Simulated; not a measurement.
Method: DFT PBE, scalar-relativistic, plane waves, PAW. Settings: cutoff 420 eV, Γ-centred meshes spaced at most about 0.3 Å⁻¹, and about 0.25 Å⁻¹ or finer for metals (2π included), Gaussian smearing. Spin is collinear.

These are static total energies at zero pressure.

Two relaxed structures of GdTePd2:

A. (parallel moments up to 6.9 μB)

Space group P4/mmm (No. 123). a = 3.782 Å, b = 3.782 Å, c = 6.000 Å, α = 90.00°, β = 90.00°, γ = 90.00°
```csv
atom,site,symmetry,x,y,z
Gd,1b,4/mmm,0.0000,0.0000,0.5000
Te,1a,4/mmm,0.0000,0.0000,0.0000
Pd,2h,4mm,0.5000,0.5000,0.2550
```

B. (parallel moments up to 7.0 μB)

Space group P6_3/mmc (No. 194). a = 4.638 Å, b = 4.638 Å, c = 9.120 Å, α = 90.00°, β = 90.00°, γ = 120.00°
```tsv
atom	site	symmetry	x	y	z
Gd	2d	-6m2	0.3333	0.6667	0.7500
Te	2a	-3m.	0.0000	0.0000	0.0000
Pd	4f	3m.	0.3333	0.6667	0.4072
```

Task: Which would you expect to be lower, and how large is the difference?

Result: B is lower, by 169 meV/atom. A has space group P4/mmm (No. 123), 21.5 Å³/atom and no gap on its mesh; B has space group P6_3/mmc (No. 194), 21.2 Å³/atom and no gap. Counting Gd or Pd atoms around Te (for each partner element, those within 1.25 times its shortest distance or 1.15 times the sum of covalent radii, where it is the nearest in units of that sum or under 1.3; a plus sign parts groups by distance over the sum of covalent radii), A has Te 2+8 and B has Te 12. In A, around Gd lie 2 Te at 3.00 Å, 8 Pd at 3.05 Å and 4 Gd at 3.78 Å; around Te lie 2 Gd at 3.00 Å, 8 Pd at 3.08 Å and 4 Te at 3.78 Å; Pd is surrounded by 2 Pd at 2.94–3.06 Å, 4 Gd at 3.05 Å, 4 Te at 3.08 Å and 4 Pd at 3.78 Å. In B, around Gd lie 8 Pd at 3.04–3.13 Å and 6 Te at 3.52 Å; Te is surrounded by 6 Pd at 2.81 Å and 6 Gd at 3.52 Å; around Pd lie 3 Te at 2.81 Å, 1 Pd at 2.87 Å, 4 Gd at 3.04–3.13 Å and 3 Pd at 3.17 Å. Both come from invented guesses.

Spin–orbit coupling, which can matter for Te, is left out. The 4f shell of Gd is treated without a Hubbard U, which places its levels poorly. The magnetic state reached may not be the lowest. Cells relaxed within their symmetry can be saddle points. Some candidate types were left out of the draw beforehand, so a known form may be missing.
